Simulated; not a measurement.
CdH₆N₂Cl₂:
```
CdH6N2Cl2
1.0
    4.11628     4.04540     0.00000
   -4.11628     4.04540     0.00000
   -0.04413     0.00000     3.95740
Cd H N Cl
1 6 2 2
Direct
  0.98631   0.98631   0.00000
  0.56662   0.20438   0.85959
  0.20438   0.56662   0.14041
  0.66058   0.31121   0.21643
  0.31121   0.66058   0.78357
  0.40607   0.76790   0.13965
  0.76790   0.40607   0.86035
  0.26042   0.71195   0.01572
  0.71195   0.26042   0.98428
  0.21674   0.21674   0.50000
  0.75582   0.75582   0.50000
```

Relaxed with r²SCAN+D4. Special points in fractions of this cell's reciprocal vectors: Γ (0.000, 0.000, 0.000); C (0.491, 0.491, 0.000); C2 (-0.491, 0.509, 0.000); Y2 (-0.500, 0.500, 0.000); M2 (-0.500, 0.500, 0.500); D (-0.486, 0.514, 0.500); D2 (0.486, 0.486, 0.500); A (0.000, 0.000, 0.500); L2 (0.000, 0.500, 0.500); V2 (0.000, 0.500, 0.000).

Problem. List the band energies nearest the valence-band maximum at these points for r²SCAN+D4 in a plane-wave PAW code.

Solution. In eV from the valence-band maximum; about four levels below and three above (degenerate sets whole), none deeper than 8.9 eV; points with the same levels are listed once.

```csv
k,below,above
Γ,-0.99 -0.44 -0.41 -0.01,4.20 6.77 7.00
C,-1.19 -1.09 -0.69 -0.50,6.25 7.32 7.77
Y2,-1.19 -1.10 -0.69 -0.50,6.25 7.32 7.77
M2,-1.13 -0.64 -0.50 0.00,5.35 6.73 7.28
D,-1.13 -0.64 -0.51 0.00,5.35 6.73 7.28
A,-1.38 -1.16 -0.67 -0.58,6.69 7.69 8.51
L2,-1.02 -0.93 -0.67 -0.32,6.29 7.89 8.36
V2,-1.15 -0.72 -0.46 -0.25,5.71 6.35 7.56
```

Space group C2/m. The workflow started from a Materials Project entry (that database holds measured and hypothetical structures alike); the Crystallography Open Database copy checked does not list it. Whether it is the stable phase at ambient conditions was not checked. The cell was relaxed with r²SCAN+D4 under the symmetry of its start; its stability against distortions is not shown here. Point labels and valley counts follow the cell and symmetry of the run, lower than the named group. Scalar-relativistic: spin–orbit coupling is off unless named, which matters more the heavier the elements.

Potentials: the later of the program's two PAW sets.
